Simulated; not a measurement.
The relaxed structure here is a generated cell of AlFe: the first start was made by a random draw of sites in a space group, and the end was not matched to a known phase here, so it may be hypothetical. Known forms of AlFe include space group No. 221.

The end point of a relaxation of AlFe. Space group P4₂/mmc (No. 131). Computed with PBE (plane waves to 420 eV, PAW, scalar-relativistic).

Space group P4₂/mmc (No. 131); a = b = 6.2343 Å, c = 4.9385 Å, α = β = γ = 90.00°

```tsv
atom	site	symmetry	x	y	z
Al	2f	-4m2	0.5000	0.5000	0.2500
Al	2d	mmm.	0.5000	0.0000	0.0000
Fe	4m	m2m.	0.5000	0.1690	0.5000
```

Question: Predict the magnetic moment from PBE.

Answer: Net 1.24 μB/atom, ferromagnetic.

Spin state reached: ferromagnetic (net 1.24 μB/atom), from parallel starting moments; other spin orders were not run from this start.

The run could not lose the symmetry of its start, so the end can be a saddle point.
